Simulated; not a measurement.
SiO₂:
```cif
data_O8Si4
_chemical_formula_sum 'Si4 O8'
_space_group_name_H-M_alt 'P6322'
_space_group_IT_number 182
_space_group_name_Hall 'P 6c 2c'
_cell_length_a 5.06068
_cell_length_b 5.06068
_cell_length_c 8.59715
_cell_angle_alpha 90.000
_cell_angle_beta 90.000
_cell_angle_gamma 120.000
loop_
_atom_site_label
_atom_site_type_symbol
_atom_site_symmetry_multiplicity
_atom_site_Wyckoff_symbol
_atom_site_fract_x
_atom_site_fract_y
_atom_site_fract_z
_atom_site_occupancy
Si1 Si 4 f 0.33333 0.66667 0.06284 1
O1 O 6 g 0.00000 0.41338 0.00000 1
O2 O 2 c 0.33333 0.66667 0.25000 1
```

Relaxed at zero pressure with plane-wave PAW PBEsol.

### Question
The volume is raised by 6 % and shape and atoms relax at that volume. What pressure results, and how do the axes share the change?

### Answer
-1.7 GPa; a 2.8 %, b 2.8 %, c 0.2 %; the energy rises by 5 meV/atom.

### Question
The gap sampled on the k-mesh is 5.54 eV before. And after?

### Answer
5.48 eV.

### Question
Give the new structure.

### Answer

Space group P6₃22 (No. 182); a = b = 5.205 Å, c = 8.615 Å, α = β = 90.00°, γ = 120.00°

```csv
atom,site,symmetry,x,y,z
Si,4f,3..,0.3333,0.6667,0.0626
O,6g,.2.,0.0000,0.4487,0.0000
O,2c,3.2,0.3333,0.6667,0.2500
```

The phase is kept; no other phase was compared at this pressure.

Space group P6_322. The workflow started from a Materials Project entry (that database holds measured and hypothetical structures alike); the Crystallography Open Database copy checked does not list it. It is not the phase usual at ambient conditions (space group No. 92, 152, 154). Symmetry was held in the PBEsol relaxation; whether a distortion lowers the energy is not shown.

Potentials: the earlier of the program's two PAW sets. The files were generated under PBE; for other functionals the program regenerates the frozen cores, and for LDA and PBEsol the local potential too.
